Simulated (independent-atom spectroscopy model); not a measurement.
Model calculation of the angle-resolved photoelectron peak ratio of a uniform film on a substrate, with effective attenuation lengths from TPP-2M inelastic mean free paths (nominal band gaps) corrected for elastic scattering by the single-scattering albedo, Dirac-Hartree-Slater cross sections, magic-angle geometry in the dipole approximation. Angles are from the surface normal. Film C (2.09 g/cm³) on Si (2.33 g/cm³), photon energy 1486.7 eV, peaks C 1s (film) and Si 2s (substrate).

Attenuation lengths: 2.89 nm for the film peak in the film, 3.16 nm for the substrate peak in the film and 2.75 nm in the substrate.

Question: The model is R = R∞·[1 − exp(−d/(L_f cos θ))]/exp(−d/(L_s cos θ)), with L_f and L_s the lengths of the film and substrate peaks in the film, and R∞ = 2.285 the ratio of the two bulk signals. How thick is the film?

```csv
emission angle (°),film/substrate ratio
0,0.327
10,0.332
20,0.349
30,0.380
40,0.434
45,0.473
50,0.525
55,0.595
```

Answer: d = 0.39 nm. At normal emission 1 − exp(−d/L_f) = 0.126 and exp(−d/L_s) = 0.884, which gives R ≈ 0.327.
